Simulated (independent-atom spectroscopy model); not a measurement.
Calculated thin-foil intensities (RBEB ionisation, xraylib yields and rates) for an ideal detector. Only a fixed set of main lines is modelled (Kα, Kβ; from Sc Lℓ, Lη, Lα, Lβ1-4,6,15, Lγ1-3; from Gd Mα and Mβ, which are rough), and Siegbahn partners within 80 eV are merged at their weighted mean. Lines under 0.5 % are left out. Conditions: 200 keV beam, spectrum up to 10 keV.

Question: Which composition gives this spectrum?

```csv
energy (keV),relative intensity
0.525,7.0
2.195,64.6
2.281,34.5
3.485,3.8
3.780,1.3
3.795,0.97
3.936,100.0
4.221,45.0
4.285,25.2
4.292,18.5
4.371,0.81
4.508,14.0
4.620,11.3
4.690,4.5
4.803,6.4
4.935,3.8
5.065,4.0
5.281,1.7
5.549,1.0
8.722,2.1
9.899,4.2
9.989,37.4
```

In this model the signal per atom, relative to the largest, is 0.325 for the peak at 0.525, 1.00 for the peak at 2.195, 0.580 for the peak at 3.936, 0.585 for the peak at 4.285.

A. Cs₂Hg₂I₆O₃
B. Cs₂Hg₂I₇O
C. Cs₂Hg₃I₈O
D. Cs₂Hg₅I₁₀O

Answer: C. Assignments: 0.525 O Kα1,2, 2.195 Hg Mα1,2, 2.281 Hg Mβ, 3.485 I Lℓ, 3.780 I Lη, 3.795 Cs Lℓ, 3.936 I Lα1,2, 4.221 I Lβ1, 4.285 Cs Lα1,2, 4.292 I Lβ3,4, 4.371 I Lβ6, 4.508 I Lβ2,15, 4.620 Cs Lβ1, 4.690 Cs Lβ3,4, 4.803 I Lγ1, 4.935 Cs Lβ2,15, 5.065 I Lγ2,3, 5.281 Cs Lγ1, 5.549 Cs Lγ2,3, 8.722 Hg Lℓ, 9.899 Hg Lα2, 9.989 Hg Lα1. Intensity over signal per atom gives O 7.0/0.325 ≈ 22, Hg 64.6/1.00 ≈ 65, I 100.0/0.580 ≈ 170, Cs 25.2/0.585 ≈ 43, in the ratio 1 : 3 : 8 : 2.
